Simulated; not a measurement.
Monolayer Y₂F₂N (M2XT2 MXene (fcc sites)-type, P-3m1 in the vacuum cell, 5 atoms) under equal strain ε along x and y, atoms relaxed, the unnamed program at the PBE level (PAW). Strained cells keep size and symmetry, so buckling is not allowed; words on stability below refer to the unstrained layer.

```
ε (%)  tension xx (N/m)
-----  ----------------
-4                -8.35
-2                -3.89
0                 -0.01
2                     ?
4                  6.23
```

Problem. Fit the shown tensions and predict the withheld one.

Solution. A parabola gives σ = 0.00 + 182.1ε + (-662)ε² N/m, whose slope estimates C11 + C12. At ε = 0.02 that is 3.38 N/m. The run itself gave 3.36 N/m.

The layer was typed in or built on a layer type; whether it exists free-standing was not checked. The PBE relaxation kept the symmetry of its start; its stability against distortions is not shown here. The workflow began spin-polarised and lost its moments.

Potentials: the later of the program's two PAW sets.
